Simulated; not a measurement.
Profile along the Ga–As line in hypothetical GaAs (rock salt)

hypothetical GaAs (rock salt), conventional cell a = 5.3148 Å, b = 5.3148 Å, c = 5.3148 Å, α = 90.00°, β = 90.00°, γ = 90.00°. The calculation uses the primitive cell of 2 atoms, to which meshes and values per cell refer.

Fields along a shortest Ga–As line of a {100} plane (2.66 Å), from Ga to As, interpolated on the slice's grid (step about 0.1 Å). Level of theory: PBE-D3(BJ) (plane waves to 420 eV, PAW, scalar-relativistic). k mesh 15×15×15. Inside the PAW spheres the values are not all-electron values, and peaks at nuclei hang on which shells count as valence. GaAs was placed on the given prototype; in this space group it isn't among the measured cells at hand, so it is a hypothetical phase, unless it forms under other conditions; the measured ambient cells at hand have space group No. 216. GaAs was relaxed with its symmetry unable to fall. The relaxation of GaAs began in Pnma and ended in this group.

```tsv
distance from Ga (Å)	valence electron density (e/Å³)	electron localisation function
0.00	52.48	x
0.27	23.95	x
0.53	3.36	0.11
0.80	0.69	0.27
1.06	0.35	0.33
1.33	0.33	0.59
1.60	0.47	0.68
1.86	0.99	0.66
2.13	4.98	0.43
2.39	20.44	x
2.66	33.77	x
```

x: too close to a nucleus for the ELF to mean much.

Density on the Ga–As line (2.66 Å) at its density minimum, 1.2 Å from Ga: 0.32 e/Å³. ELF at that point: 0.5. ELF maximum in the middle third of the Ga–As line: 0.68, 1.7 Å from Ga.
